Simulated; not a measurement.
A run. Input:

Input:
```yaml
crystal:
  lattice:
    - [2.7171451401, 0.0, 0.0]
    - [-1.35857257, 2.3531167171, 0.0]
    - [0.0, 0.0, 4.2856026585]
  atoms:
    - { symbol: Os, position: [0.3333333333, 0.6666666667, 0.75] }
    - { symbol: Os, position: [0.6666666667, 0.3333333333, 0.25] }
kpoints:
  mp_grid: { grid: [17, 17, 10] }
basis: { xc_grid: 2 }
hamiltonian:
  xc: lda
  pseudopotentials: { kind: paw }
scf:
  occupations: { method: gaussian, width: 0.1 }
relax:
  f_tol: 0.002
  max_steps: 60
  cell: { stress_tol: 0.015 }
output: { eigenvalues: true }
```

Output (shortened):

```
Pseudopotential: Os, paw, valence charge 16
Functional definition: SPW92
Crystal: 2 atoms, lattice volume = 27.401 Å³
Basis set: ecut = 420 eV, 537 PW (Γ), exchange–correlation on 40×40×60 points (8 copies of the dense FFT grid, shifted against one another)
Bands: 20, of which v1, the nominal top of the filled ones, is band 16 counted from 1 (15 counted from 0)
Symmetry: 24 space group operations
Space group: P63/mmc (ITA 194), of the structure as read, at distance tolerance 3.0e-5 Å
k-points: 198 of 2890
SCF iter   1: F=—  HF=-22236.980489 eV  |F-HF|=—  |Δ(HF+E_count)|=         —  Δρ=9.76e-3  dr2=6.38e-3  ethr=1.77e-3  ⟨swp⟩=4.6  Hψ=15586  notcnv=0
preconditioner: auto → none
SCF iter   2: F=—  HF=-22236.981677 eV  |F-HF|=—  |Δ(HF+E_count)|=   1.19e-3  Δρ=5.56e-3  dr2=2.04e-3  ethr=1.99e-5  ⟨swp⟩=1.9  Hψ=6486  notcnv=0
SCF iter   3: F=—  HF=-22236.982166 eV  |F-HF|=—  |Δ(HF+E_count)|=   4.89e-4  Δρ=2.52e-4  dr2=1.24e-5  ethr=6.37e-6  ⟨swp⟩=2.3  Hψ=5497  notcnv=0
SCF iter   4: F=—  HF=-22236.982165 eV  |F-HF|=—  |Δ(HF+E_count)|=   1.27e-6  Δρ=8.46e-5  dr2=4.64e-7  ethr=3.87e-8  ⟨swp⟩=2.6  Hψ=6741  notcnv=0
iter 5 did not close the SCF: its close was put off for the readings that it lacked (scf_convergence_deferred on its scf_iter line)
SCF iter   5: F=-22236.982165 eV  HF=-22236.982165 eV  |F-HF|=3.24e-9  |Δ(HF+E_count)|=   4.23e-8  Δρ=8.20e-6  dr2=9.65e-9  ethr=1.45e-9  ⟨swp⟩=2.4  Hψ=5540  notcnv=0
SCF iter   6: F=-22236.982165 eV  HF=-22236.982165 eV  |F-HF|=1.96e-10  |Δ(HF+E_count)|=   2.15e-9  Δρ=1.91e-6  dr2=4.89e-10  ethr=3.01e-11  ⟨swp⟩=2.6  Hψ=12781  notcnv=0
SCF 1 converged in 6 iterations: F = -22236.982165 eV  dr2 = 4.89e-10
relax step   1: F+E_penalty+E_count = -22236.98216507 eV  Δ(F+E_penalty+E_count) = +0.000e0 eV  max|allowed force component| = 6.476e-17 eV/Å  Δτ_max = 0.0000 Å  P = -0.014 GPa  Ω = 27.401 Å³  (6 SCF iters, dr2 threshold 1.00e-7 eV, accepted)
Crystal: 2 atoms, lattice volume = 27.389 Å³
iter 1 solved again at ethr=3.12e-8 eV; its pass at ethr=3.10e-3 eV (dr2=9.98e-6 eV) is discarded
SCF iter   1: F=—  HF=-22236.982120 eV  |F-HF|=—  |Δ(HF+E_count)|=         —  Δρ=3.30e-4  dr2=2.25e-5  ethr=3.12e-8  ⟨swp⟩=3.0  Hψ=21528  notcnv=0
preconditioner: auto → none
SCF iter   2: F=—  HF=-22236.982112 eV  |F-HF|=—  |Δ(HF+E_count)|=   8.24e-6  Δρ=1.25e-4  dr2=2.13e-6  ethr=3.12e-8  ⟨swp⟩=2.1  Hψ=5582  notcnv=0
iter 3 did not close the SCF: its close was put off for the readings that it lacked (scf_convergence_deferred on its scf_iter line)
SCF iter   3: F=-22236.982111 eV  HF=-22236.982111 eV  |F-HF|=7.60e-9  |Δ(HF+E_count)|=   6.55e-7  Δρ=2.38e-5  dr2=4.82e-8  ethr=5.38e-9  ⟨swp⟩=2.7  Hψ=5696  notcnv=0
iter 4 did not close the SCF: its close was put off for the readings that it lacked (scf_convergence_deferred on its scf_iter line)
SCF iter   4: F=-22236.982111 eV  HF=-22236.982111 eV  |F-HF|=1.46e-11  |Δ(HF+E_count)|=   4.42e-9  Δρ=1.91e-6  dr2=2.01e-10  ethr=1.21e-10  ⟨swp⟩=1.9  Hψ=6314  notcnv=0
iter 5 did not close the SCF: its close was put off for the readings that it lacked (scf_convergence_deferred on its scf_iter line)
SCF iter   5: F=-22236.982111 eV  HF=-22236.982111 eV  |F-HF|=2.18e-11  |Δ(HF+E_count)|=  2.91e-11  Δρ=1.79e-7  dr2=7.56e-12  ethr=1.00e-12  ⟨swp⟩=1.8  Hψ=4988  notcnv=0
SCF iter   6: F=-22236.982111 eV  HF=-22236.982111 eV  |F-HF|=1.09e-11  |Δ(HF+E_count)|=  1.82e-11  Δρ=3.62e-8  dr2=2.00e-13  ethr=1.00e-12  ⟨swp⟩=1.0  Hψ=8712  notcnv=0
SCF 2 converged in 6 iterations: F = -22236.982111 eV  dr2 = 2.00e-13
relax step   2: F+E_penalty+E_count = -22236.98211127 eV  Δ(F+E_penalty+E_count) = +5.380e-5 eV  max|allowed force component| = 7.401e-17 eV/Å  Δτ_max = 0.0000 Å  P = +0.103 GPa  Ω = 27.389 Å³  energy of the carried Pulay correction = +2.917e-6 eV  (6 SCF …
Crystal: 2 atoms, lattice volume = 27.399 Å³
iter 1 solved again at ethr=1.00e-8 eV; its pass at ethr=3.10e-3 eV (dr2=3.21e-6 eV) is discarded
SCF iter   1: F=—  HF=-22236.982243 eV  |F-HF|=—  |Δ(HF+E_count)|=         —  Δρ=1.87e-4  dr2=7.26e-6  ethr=1.00e-8  ⟨swp⟩=3.0  Hψ=21371  notcnv=0
preconditioner: auto → none
SCF iter   2: F=—  HF=-22236.982241 eV  |F-HF|=—  |Δ(HF+E_count)|=   2.66e-6  Δρ=7.08e-5  dr2=6.87e-7  ethr=1.00e-8  ⟨swp⟩=2.1  Hψ=5614  notcnv=0
SCF iter   3: F=—  HF=-22236.982241 eV  |F-HF|=—  |Δ(HF+E_count)|=   2.10e-7  Δρ=1.35e-5  dr2=1.55e-8  ethr=2.08e-9  ⟨swp⟩=2.6  Hψ=5596  notcnv=0
SCF iter   4: F=—  HF=-22236.982241 eV  |F-HF|=—  |Δ(HF+E_count)|=   1.50e-9  Δρ=1.08e-6  dr2=6.23e-11  ethr=4.68e-11  ⟨swp⟩=1.4  Hψ=4878  notcnv=0
iter 5 did not close the SCF: its close was put off for the readings that it lacked (scf_convergence_deferred on its scf_iter line)
SCF iter   5: F=-22236.982241 eV  HF=-22236.982241 eV  |F-HF|=0.00e0  |Δ(HF+E_count)|=  2.18e-11  Δρ=5.87e-8  dr2=5.46e-13  ethr=1.00e-12  ⟨swp⟩=1.1  Hψ=4009  notcnv=0
SCF iter   6: F=-22236.982241 eV  HF=-22236.982241 eV  |F-HF|=7.28e-12  |Δ(HF+E_count)|=  7.28e-12  Δρ=2.12e-8  dr2=8.76e-14  ethr=1.00e-12  ⟨swp⟩=3.7  Hψ=15413  notcnv=0
SCF 3 converged in 6 iterations: F = -22236.982241 eV  dr2 = 8.76e-14
relax step   3: F+E_penalty+E_count = -22236.98224063 eV  Δ(F+E_penalty+E_count) = -7.555e-5 eV  max|allowed force component| = 2.313e-16 eV/Å  Δτ_max = 0.0000 Å  P = -0.007 GPa  Ω = 27.399 Å³  energy of the carried Pulay correction = +4.897e-7 eV  (6 SCF iters, accepted)
Crystal: 2 atoms, lattice volume = 27.399 Å³
iter 1 solved again at ethr=9.63e-9 eV; its pass at ethr=3.10e-3 eV (dr2=3.08e-6 eV) is discarded
SCF iter   1: F=—  HF=-22236.982242 eV  |F-HF|=—  |Δ(HF+E_count)|=         —  Δρ=2.24e-6  dr2=1.98e-10  ethr=9.63e-9  ⟨swp⟩=3.6  Hψ=27994  notcnv=0
preconditioner: auto → none
SCF iter   2: F=—  HF=-22236.982242 eV  |F-HF|=—  |Δ(HF+E_count)|=   1.11e-7  Δρ=1.03e-6  dr2=3.93e-11  ethr=1.00e-12  ⟨swp⟩=2.8  Hψ=7909  notcnv=0
SCF iter   3: F=—  HF=-22236.982242 eV  |F-HF|=—  |Δ(HF+E_count)|=  7.28e-12  Δρ=1.72e-7  dr2=3.55e-12  ethr=1.00e-12  ⟨swp⟩=1.0  Hψ=3960  notcnv=0
iter 4 did not close the SCF: its close was put off for the readings that it lacked (scf_convergence_deferred on its scf_iter line)
SCF iter   4: F=-22236.982242 eV  HF=-22236.982242 eV  |F-HF|=1.46e-11  |Δ(HF+E_count)|=    0.00e0  Δρ=4.04e-8  dr2=1.21e-13  ethr=1.00e-12  ⟨swp⟩=1.0  Hψ=3960  notcnv=0
iter 5 did not close the SCF: its close was put off for the readings that it lacked (scf_convergence_deferred on its scf_iter line)
SCF iter   5: F=-22236.982242 eV  HF=-22236.982242 eV  |F-HF|=3.64e-12  |Δ(HF+E_count)|=  7.28e-12  Δρ=5.14e-9  dr2=3.55e-15  ethr=1.00e-12  ⟨swp⟩=1.0  Hψ=3960  notcnv=0
iter 6 did not close the SCF: its close was put off for the readings that it lacked (scf_convergence_deferred on its scf_iter line)
SCF iter   6: F=-22236.982242 eV  HF=-22236.982242 eV  |F-HF|=0.00e0  |Δ(HF+E_count)|=  3.64e-12  Δρ=9.44e-10  dr2=1.09e-16  ethr=1.00e-12  ⟨swp⟩=1.0  Hψ=3960  notcnv=0
iter 7 did not close the SCF: its close was put off for the readings that it lacked (scf_convergence_deferred on its scf_iter line)
SCF iter   7: F=-22236.982242 eV  HF=-22236.982242 eV  |F-HF|=3.64e-12  |Δ(HF+E_count)|=  7.28e-12  Δρ=1.95e-10  dr2=7.74e-18  ethr=1.00e-12  ⟨swp⟩=1.0  Hψ=3960  notcnv=0
SCF iter   8: F=-22236.982242 eV  HF=-22236.982242 eV  |F-HF|=1.09e-11  |Δ(HF+E_count)|=  7.28e-12  Δρ=5.47e-11  dr2=7.49e-19  ethr=1.00e-12  ⟨swp⟩=1.3  Hψ=8851  notcnv=0
SCF 4 converged in 8 iterations: F = -22236.982242 eV  dr2 = 7.49e-19
relax step   4: F+E_penalty+E_count = -22236.98224158 eV  Δ(F+E_penalty+E_count) = -9.561e-7 eV  max|allowed force component| = 1.989e-16 eV/Å  Δτ_max = 0.0000 Å  P = -0.007 GPa  Ω = 27.399 Å³  stress off target by 7.04e-3 GPa  SCF on the basis re-selected at …
basis re-selected at this cell: Δ(F+E_penalty+E_count) = -9.561e-7 eV, ΔP =  0.000 GPa vs the last step
the relaxation is at rest under the 24 symmetry operations that the run kept from its start: a minimum is not shown …
SCF converged after 8 iterations
Stability not checked: this state was not tested for a lower state beside it, because too few of the mixer's solves of this state at the end of the SCF gave a …
Free energy (F): -22236.982242 eV
Harris-Foulkes:  -22236.982242 eV  (|F-HF|=1.09e-11)
Internal energy: -22236.975261 eV  (E = F + TS)
E sigma→0 (E₀):  -22236.978751 eV
Entropy (-TS):   -0.006980 eV (-3.490 meV/atom)
Fermi energy:    26.358184 eV
--- Per-component energies (eV) ---
  E_band       = -122.424067
  E_kinetic    = 1127.179755
  E_local      = -1540.288117  (includes V_loc(G=0)·N_el)
  E_nonlocal   = 10.479569
  E_hartree    = 640.707497
  E_xc         = -531.531406
  E_vxc        = -569.574499  (∫ρ·V_xc dr)
  E_paw        = -17495.442864  (= ΣΔE_a)
  E_vpaw       = -431.635584  (= ΣTr[D̂ρ^β])
  E_aug_tail   = -0.000184  (compensation charges beyond the density's cutoff)
  E_ewald      = -4448.804979
  E_core_change = 0.725468  (= ΣΔE_core)
  E_smearing   = -0.006980  (= −TS)
  E_closure    = 0.000000  (closes the sum)
  Σ components = -22236.982242   (vs F -22236.982242, Δ=0.00e0)
  [band-id]    e_kinetic+e_local+e_nonlocal+2·e_hartree+e_vxc+e_vpaw+e_augmentation_tail = -122.424067   (vs E_band -122.424067, Δ=4.02e-8)
--- Forces (eV/Å), atoms counted from 1 ---
  atom   1  Os     0.00000000     0.00000000     0.00000000
  atom   2  Os     0.00000000     0.00000000     0.00000000
  max |Σ_I F_I| component: 1.85e-17 eV/Å
--- Stress (GPa, compression-positive) ---
       -0.007041       0.000000       0.000000
        0.000000      -0.007041       0.000000
        0.000000       0.000000      -0.006868
  P = ⅓ Tr σ = -0.0070 GPa (-0.070 kbar)
--- Band table (eV; the first three rows and the last of 198) ---
  k-point 0: bands = ["-60.3585", "-60.2305", "-20.3758", "-19.3707", "-19.3707", "-19.1793", "-19.1793", "-19.1157", "15.1837", "18.3049", "23.1351", "23.1351", "23.4062", "24.0077", "24.0077", "24.6887", "24.6887", "26.4112", "28.0503", "28.0503"]
  k-point 1: bands = ["-60.3554", "-60.2337", "-20.3468", "-19.3661", "-19.3661", "-19.1840", "-19.1840", "-19.1486", "15.3130", "18.3250", "23.0526", "23.0526", "23.3308", "23.9219", "23.9219", "24.8873", "24.8873", "25.9830", "28.0702", "28.0702"]
  k-point 2: bands = ["-60.3464", "-60.2428", "-20.2622", "-19.3526", "-19.3526", "-19.2435", "-19.1978", "-19.1978", "15.6886", "18.3634", "22.9070", "22.9070", "23.1268", "23.6999", "23.6999", "24.9840", "25.3710", "25.3710", "28.0819", "28.0819"]
  k-point 197: bands = ["-60.2231", "-60.2231", "-20.1292", "-20.1292", "-19.8231", "-19.8231", "-19.3416", "-19.3416", "20.1981", "20.1981", "21.2999", "21.2999", "22.7945", "22.7945", "24.9091", "24.9091", "28.0268", "28.0268", "34.5323", "34.5323"]
--- Relaxed structure (3 steps of the walk, 2 accepted, 1 SCFs on fresh bases) ---
  F+E_penalty+E_count = -22236.98224158 eV   max|allowed force component| = 1.989e-16 eV/Å   (the final SCF, on the basis selected at the relaxed cell)
  cell:  # Å, volume = 27.3986 Å³
    - [2.7157330290056927, -2.885257259415153e-11, 0.0]
    - [-1.3578665144778592, 2.3518937930298183, 0.0]
    - [0.0, 0.0, 4.2896665543442865]
  atoms:
    - { symbol: Os, position: [0.33333333333333326, 0.6666666666666665, 0.7500000000000001] }
    - { symbol: Os, position: [0.6666666666666666, 0.3333333333333333, 0.25] }
```

Cost: roughly 40 core-seconds on shared cores.

Space group P6_3/mmc (hcp (Mg type)). Symmetry was held in the LDA relaxation. No spin polarisation was allowed. Spin–orbit coupling is left out wherever it is not named.

Potentials: the later of the program's two PAW sets.

The program is a plane-wave DFT code.
